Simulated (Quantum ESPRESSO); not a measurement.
Mg(AlC)$_{2}$ (changed cell): field gradients at the nuclei

```
Al2MgC2
1.0
    3.42456     0.00000     0.00000
   -1.71228     2.96575     0.00000
    0.00000     0.00000     5.70725
Mg Al C
1 2 2
Direct
  0.00000   0.00000   0.00000
  0.66667   0.33333   0.35013
  0.33333   0.66667   0.64987
  0.33333   0.66667   0.27005
  0.66667   0.33333   0.72995
```
The cell was made here from a computed Materials Project entry: strained by -2 % along the unique axis and by +1 % across it, atoms relaxed (PBE without dispersion, pw.x of a modified build of Quantum ESPRESSO, symmetry kept). The parent is Mg(AlC)2 in P-3m1; whether this form has been observed was not checked. Stability against distortions was not tested.

Computed: field gradients by a PBE PAW density (pw.x of Quantum ESPRESSO, JTH datasets) with the all-electron reconstruction of Petrilli and co-workers, 20 Ha, k-mesh 8×8×4 through Γ.

| site | site symmetry | Vzz (10²¹ V/m²) | η_Q | ∣C_Q∣ (MHz) |
|---|---|---|---|---|
| Mg (atom 1) | -3m | -0.25 | 0.00 | 1.19 (²⁵Mg) |
| Al (atoms 2, 3) | 3m | 1.71 | 0.00 | 6.05 (²⁷Al) |
| C (atoms 4, 5) | 3m | 0.52 | 0.00 | – |

Quadrupole moments taken as inputs (sizes, barn, from the tables of PySCF and pymatgen): ²⁵Mg 0.199, ²⁷Al 0.1466.

Principal values are ordered |Vxx| ≤ |Vyy| ≤ |Vzz|, η = (Vxx − Vyy)/Vzz, and C_Q = eQVzz/h is given by its size. Cores are frozen. Against all-electron runs on small test molecules, this scheme's |Vzz| missed by −7 % on Al, +9 % on C. Mg had no test against all-electron runs. The structure is static (0 K, no zero-point motion).
